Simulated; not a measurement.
Q: Each is relaxed and computed with PBEsol (plane waves, PAW). Which is the only metal?
(A) B4C, Cm (Pearson symbol mS30)
(B) SiCO4, I-4 (Si on 2a, C on 2c, O on 8g)
(C) RuC, P-6m2 (Ru on 1a, C on 1f)
(D) SnC, wurtzite

A: C, RuC, P-6m2 (Ru on 1a, C on 1f). RuC: metal; SnC: gap 0.96 eV (direct); B4C: gap 2.82 eV (indirect); SiCO4: gap 6.96 eV (indirect). Constructed cells (a structure type filled with these elements, in neither database checked): RuC, P-6m2 (Ru on 1a, C on 1f). Typed or built starts, not in the databases checked: SnC, wurtzite; SiCO4, I-4 (Si on 2a, C on 2c, O on 8g). Standing as an ambient phase not checked: B4C, Cm (Pearson symbol mS30). All cells were relaxed under the symmetry of their starts (and spin orders); stability against distortions was not tested throughout. Rows with no word on spin ran without spin polarisation. Spin–orbit coupling is left out wherever it is not named.

Potentials: the earlier of the program's two PAW sets. The files were generated under PBE; for other functionals the program regenerates the frozen cores, and for LDA and PBEsol the local potential too.
